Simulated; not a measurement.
BeCdO2 in space group P3m1 (No. 156; Cd on 1b, O on 1b, Be on 1c, O on 1c) at seven volumes, r²SCAN in a plane-wave PAW code, shape and atoms relaxed at each. One row is withheld.

```csv
V (Å³/atom),P (GPa),gap on the k-mesh (eV)
9.979,13.84,1.17
10.308,?,?
10.637,3.89,1.23
10.966,0.00,1.26
11.295,-3.31,1.29
11.624,-6.15,1.32
11.953,-8.59,1.34
```

Fit the shown pressures and predict the withheld one.

Third-order Birch–Murnaghan: P = (3/2)B₀(x^(7/2) − x^(5/2))[1 + (3/4)(B′ − 4)(x − 1)] with x = (V₀/V)^(2/3). Least squares on the six rows gives V₀ = 10.966 Å³/atom, B₀ = 119.8 GPa, B′ = 4.29. At V = 10.308, x = 1.0421 and P = 8.47 GPa. The run itself gave 8.46 GPa.

Do the same for the gap.

A parabola in y = ln(V/V₀) gives E_g = 1.26 + (1.0)y + (0)y² eV; at y = -0.0619 that is 1.20 eV. The run gave 1.20 eV.

The start of the workflow was typed in or built on a structure type; neither database checked (COD, Materials Project) lists it. Whether it is the stable phase at ambient conditions was not checked. The cell was relaxed with r²SCAN under the symmetry of its start; its stability against distortions is not shown here. Spin–orbit coupling is left out wherever it is not named.

Potentials: the earlier of the program's two PAW sets. The files were generated under PBE; for other functionals the program regenerates the frozen cores, and for LDA and PBEsol the local potential too.
